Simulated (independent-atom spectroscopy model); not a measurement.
**Sr₂CrN₃: calculated X-ray and electron spectroscopy data**

Density 4.779 g/cm³ (from a cell in the Crystallography Open Database); formula mass 269 g/mol; mass fractions Sr 65.1 %, Cr 19.3 %, N 15.6 %.

**Electron-excited X-ray lines.** Line intensities are computed for a thin foil, without absorption or detector efficiency. Only a fixed set of main lines is modelled (Kα, Kβ; from Sc Lℓ, Lη, Lα, Lβ1-4,6,15, Lγ1-3; from Gd Mα and Mβ, which are rough), and Siegbahn partners within 80 eV are merged at their weighted mean. Lines under 0.5 % are left out.

Conditions: 300 keV beam, spectrum up to 20 keV.

```csv
energy (keV),assignment,relative intensity
0.392,"N Kα1,2",62.5
0.500,Cr Lℓ,4.0
0.510,Cr Lη,1.2
0.572,"Cr Lα1,2",24.9
0.581,Cr Lβ1,7.8
0.652,"Cr Lβ3,4",1.8
1.582,Sr Lℓ,4.0
1.649,Sr Lη,1.5
1.806,"Sr Lα1,2",100.0
1.872,Sr Lβ1,43.0
1.902,Sr Lβ6,0.59
1.943,"Sr Lβ3,4",6.0
2.196,"Sr Lγ2,3",0.76
5.412,"Cr Kα1,2",51.1
5.947,"Cr Kβ1,3",6.6
14.142,"Sr Kα1,2",63.7
15.832,"Sr Kβ1,3",10.1
16.085,Sr Kβ2,1.3
```

**X-ray fluorescence.** Simulated primary fluorescence of a thick homogeneous sample (Sherman equation, xraylib cascade cross sections); no secondary enhancement or detector response. Only a fixed set of main lines is modelled (Kα, Kβ; from Sc Lℓ, Lη, Lα, Lβ1-4,6,15, Lγ1-3; from Gd Mα and Mβ, which are rough), and Siegbahn partners within 80 eV are merged at their weighted mean. Lines under 1 keV or 0.3 % are left out.

Conditions: 30 keV photons, incidence 45°, take-off 45° from the surface.

| energy (keV) | assignment | relative intensity | depth (μm) |
| --- | --- | --- | --- |
| 5.412 | Cr Kα1,2 | 0.64 | 5.9 |
| 14.142 | Sr Kα1,2 | 100.0 | 35 |
| 15.832 | Sr Kβ1,3 | 19.0 | 43 |
| 16.085 | Sr Kβ2 | 2.5 | 44 |

The depth is the 1/e sampling depth of each line in this geometry.

**Photoelectron survey.** Peak areas are calculated for a homogeneous solid (computed cross sections, dipole angular factors, TPP-2M paths, tabulated binding energies of the elements, no chemical shifts). The TPP-2M gap parameter is set to 0, which shortens the paths if the solid is an insulator. Listed are full shells bound by more than 14 eV, with kinetic energy above 150 eV and area above 1 % of the strongest (a doublet is listed only if both partners pass the cuts on binding and kinetic energy, and then whole if its stronger partner passes 1 %); Auger lines and the 2s levels of N, O and F are left out, and shallow levels are bands in real solids.

Conditions: photon energy 1486.7 eV, 60° between source and analyser.

```tsv
binding energy (eV)	assignment	relative intensity
20.1	Sr 4p3/2	13.4
21.6	Sr 4p1/2	7.0
38.9	Sr 4s	7.8
42.2	Cr 3p	15.0
74.1	Cr 3s	7.8
134.2	Sr 3d5/2	71.3
136.0	Sr 3d3/2	49.1
270.0	Sr 3p3/2	100.0
280.3	Sr 3p1/2	51.1
358.7	Sr 3s	41.6
401.6	N 1s	57.5
574.1	Cr 2p3/2	68.9
583.8	Cr 2p1/2	35.3
696.0	Cr 2s	33.5
```

**Electron mean free paths.** Calculated: TPP-2M for λ, Dirac partial waves of free atoms for elastic scattering, and the effective attenuation length L = λ(1 − 0.738 ω), ω being the single-scattering albedo. The TPP-2M gap parameter is set to 0, which shortens the paths if the solid is an insulator. Both formulas are extrapolated above 2 keV.

TPP-2M valence count per formula unit: 25; free-electron plasmon energy 19.2 eV.

```tsv
energy (eV)	inelastic λ (nm)	elastic (nm)	transport (nm)	albedo	attenuation length (nm)
500	1.24	0.669	3.17	0.280	0.980
1000	2.06	1.02	7.32	0.219	1.72
1200	2.37	1.14	9.34	0.202	2.01
2000	3.54	1.59	18.8	0.158	3.13
5000	7.49	2.99	73.2	0.093	6.98
5480	8.08	3.19	84.5	0.087	7.56
7070	10.0	3.85	126	0.073	9.47
10000	13.4	4.96	218	0.058	12.9
```
